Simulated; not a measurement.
SiNi2 (Pnma) was relaxed and computed twice (plane waves, PAW), once with PBE and once with r²SCAN.

```
                                                                          run 1                                                                         run 2
--------------------  ---------------------------------------------------------  ----------------------------------------------------------------------------
cell                  a = 5.030 Å, b = 3.729 Å, c = 7.070 Å, α = β = γ = 90.00°  a = 4.9495 Å, b = 3.6947 Å, c = 7.0051 Å, α = 90.00°, β = 90.00°, γ = 90.00°
ΔH_f (eV/atom)                                                            -0.55                                                                         -0.53
B₀ by P(V) fit (GPa)                                                        181                                                                           207
```

### Question
Which run used which functional?

### Answer
Run 1 is PBE, run 2 is r²SCAN.

All cells were relaxed under the symmetry of their starts (and spin orders); stability against distortions was not tested throughout. Named crystals with no word on spin ran without spin polarisation.

Potentials: the earlier of the program's two PAW sets. The files were generated under PBE; for other functionals the program regenerates the frozen cores, and for LDA and PBEsol the local potential too.

The program is a plane-wave DFT code.

Formation energies count from the lowest solids of the elements computed at the same level, not from gases.
